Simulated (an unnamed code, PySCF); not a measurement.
Name substances whose values fall in all of these windows: highest occupied level -8.7 to -6.3 eV (PBE/def2-TZVPD, PySCF); atomisation energy 770 to 1300 kcal/mol (CCSD(T)/CBS(cc-pVTZ,cc-pVQZ) + [CCSDT(Q) - CCSD(T)]/cc-pVDZ + core + X2C, the unnamed code); mean static polarisability 32 to 47 bohr³ (M06-2X/def2-TZVPD, PySCF).

Several could match; the one computed here: 

```tsv
substance	highest occupied level	atomisation energy	mean static polarisability	conditions
C3H8 (SMILES CCC)	-7.69 eV	1008.7 kcal/mol	40.7 bohr³	gas phase, geometry B3LYP-D3(BJ)/def2-SVP; electronic, to ground-state atoms. No spin-orbit coupling; gas phase, geometry ωB97X-D3(BJ)/def2-SVP
```

Stability and synthesis are not judged here.
